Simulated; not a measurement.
ZnCdSe₂ in space group P3m1 (No. 156; Zn on 1a, Cd on 1c, Se on 1c, Se on 1a) at seven volumes, plane-wave PAW PBEsol, shape and atoms relaxed at each. One row is withheld.

| V (Å³/atom) | P (GPa) | gap on the k-mesh (eV) |
|---|---|---|
| 22.885 | 6.53 | 0.85 |
| 23.640 | 3.99 | 0.79 |
| 24.394 | 1.83 | 0.72 |
| 25.149 | 0.00 | 0.66 |
| 25.903 | -1.55 | 0.59 |
| 26.658 | ? | ? |
| 27.412 | -3.99 | 0.47 |

Fit the shown pressures and predict the withheld one.

P = (3/2)B₀(x^(7/2) − x^(5/2))[1 + (3/4)(B′ − 4)(x − 1)] with x = (V₀/V)^(2/3). Least squares on the six rows gives V₀ = 25.150 Å³/atom, B₀ = 56.1 GPa, B′ = 4.45. At V = 26.658, x = 0.9619 and P = -2.87 GPa. The run itself gave -2.87 GPa.

Do the same for the gap.

A parabola in y = ln(V/V₀) gives E_g = 0.66 + (-2.1)y + (-1)y² eV; at y = 0.0582 that is 0.53 eV. The run gave 0.53 eV.

The workflow started from a Materials Project entry (that database holds measured and hypothetical structures alike); the Crystallography Open Database copy checked does not list it. Its standing as an ambient phase is unchecked. The PBEsol relaxation kept the symmetry of its start; of distortions, only those at the zone centre were tested. Spin–orbit coupling is left out wherever it is not named.

Potentials: the later of the program's two PAW sets.
